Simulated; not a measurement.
Structure relaxation of Na₃ScBr₆

Method: DFT r2SCAN, scalar-relativistic, plane waves, PAW.

The start is a database structure of Na₃ScBr₆, space group Fm-3m (No. 225).

The final relaxation ran on this input, with the default PAW datasets:

```yaml
crystal:
  lattice:
    - [0.0, 5.490833, 5.490833]
    - [5.490833, 0.0, 5.490833]
    - [5.490833, 5.490833, 0.0]
  atoms:
    - { symbol: Na, position: [0.75, 0.75, 0.75] }
    - { symbol: Na, position: [0.25, 0.25, 0.25] }
    - { symbol: Na, position: [0.5, 0.5, 0.5] }
    - { symbol: Sc, position: [0.0, 0.0, 0.0] }
    - { symbol: Br, position: [0.759475, 0.240525, 0.240525] }
    - { symbol: Br, position: [0.240525, 0.240525, 0.759475] }
    - { symbol: Br, position: [0.240525, 0.759475, 0.759475] }
    - { symbol: Br, position: [0.240525, 0.759475, 0.240525] }
    - { symbol: Br, position: [0.759475, 0.240525, 0.759475] }
    - { symbol: Br, position: [0.759475, 0.759475, 0.240525] }
basis:
  ecutwfc: 500
kpoints:
  mp_grid: { grid: [4, 4, 4] }
hamiltonian:
  xc: r2scan
scf:
  occupations: { method: gaussian, width: 0.02 }
output:
  forces: true
  stress: true
  eigenvalues: true
relax:
  adjacent_minimum: "off"
  f_tol: 0.01
  max_steps: 80
  cell: { stress_tol: 0.05 }
```

Launched as:

```bash
dft run input.yaml --threads 1 --pin off --max-ram 2560MiB --backend cpu --events-out ev --progress --plain --runs-dir out
```

The run took 89 s on 1 thread of Arm Neoverse V2 (shared host), peak memory 1.5 GiB.

End of the output:

```
SCF converged after 6 iterations
Free energy (F): -23380.783739 eV
Harris-Foulkes:  -23380.783739 eV  (|F-HF|=1.09e-11)
Internal energy: -23380.783739 eV  (E = F + TS)
E sigma→0 (E₀):  -23380.783739 eV
Fermi energy:    2.954400 eV
--- Per-component energies (eV) ---
  E_band       = -1138.831880
  E_kinetic    = 1430.431168
  E_local      = -7015.910257  (includes V_loc(G=0)·N_el)
  E_nonlocal   = 845.485722
  E_hartree    = 2442.279692
  E_xc         = -1719.329325
  E_vxc        = -1001.649821  (∫ρ·V_xc dr)
  E_paw        = -15387.084708  (= ΣΔE_a)
  E_vpaw       = -342.241073  (= ΣTr[D̂ρ^β])
  E_aug_tail   = 0.000016  (compensation charges beyond the density's cutoff)
  E_vtau       = 60.492931  (kinetic-family band-sum trace: ∫τ·v_τ [+ j·A + Jᵃ·Aᵃ] dr)
  E_ewald      = -3975.389591
  E_core_change = -1.266456  (= ΣΔE_core)
  E_smearing   =  0.000000  (= −TS)
  E_closure    = 0.000000  (closes the sum)
  Σ components = -23380.783739   (vs F -23380.783739, Δ=0.00e0)
--- Forces (eV/Å), atoms counted from 1 ---
  atom   1  Na     0.00000000     0.00000000     0.00000000
  atom   2  Na     0.00000000     0.00000000     0.00000000
  atom   3  Na     0.00000000     0.00000000     0.00000000
  atom   4  Sc     0.00000000     0.00000000     0.00000000
  atom   5  Br     0.00571292     0.00000000     0.00000000
  atom   6  Br     0.00000000     0.00000000     0.00571292
  atom   7  Br    -0.00571292     0.00000000     0.00000000
  atom   8  Br     0.00000000     0.00571292     0.00000000
  atom   9  Br     0.00000000    -0.00571292     0.00000000
  atom  10  Br     0.00000000     0.00000000    -0.00571292
  max |Σ_I F_I| component: 1.07e-17 eV/Å
--- Stress (GPa, compression-positive) ---
        0.004857       0.000000       0.000000
        0.000000       0.004857       0.000000
        0.000000       0.000000       0.004857
  P = ⅓ Tr σ = 0.0049 GPa (0.049 kbar)
--- Relaxed structure (4 steps of the walk, 4 accepted, 1 SCFs on fresh bases) ---
  F+E_penalty+E_count = -23380.78373869 eV   max|allowed force component| = 5.713e-3 eV/Å   (the final SCF, on the basis selected at the relaxed cell)
  cell:  # Å, volume = 320.9228 Å³
    - [0.000000, 5.434049, 5.434049]
    - [5.434049, 0.000000, 5.434049]
    - [5.434049, 5.434049, 0.000000]
  atoms:
    - { symbol: Na, position: [0.75, 0.75, 0.75] }
    - { symbol: Na, position: [0.25, 0.25, 0.25] }
    - { symbol: Na, position: [0.5, 0.5, 0.5] }
    - { symbol: Sc, position: [0.000000, 0.000000, 0.000000] }
    - { symbol: Br, position: [0.758406, 0.241594, 0.241594] }
    - { symbol: Br, position: [0.241594, 0.241594, 0.758406] }
    - { symbol: Br, position: [0.241594, 0.758406, 0.758406] }
    - { symbol: Br, position: [0.241594, 0.758406, 0.241594] }
    - { symbol: Br, position: [0.758406, 0.241594, 0.758406] }
    - { symbol: Br, position: [0.758406, 0.758406, 0.241594] }
```

Total energies depend on the potentials used, so only differences within one code and one set of settings carry meaning.

The result has space group Fm-3m (No. 225). Na on Wyckoff site c (2 atoms of the primitive cell) is coordinated by 12 Br at 3.84 Å; around Na on Wyckoff site b (1 atom of the primitive cell) lie 6 Br at 2.81 Å; Sc has 6 Br at 2.63 Å; Br is coordinated by 1 Sc at 2.63 Å and 1 Na at 2.81 Å.

A structure relaxed within its symmetry needn't be a true minimum.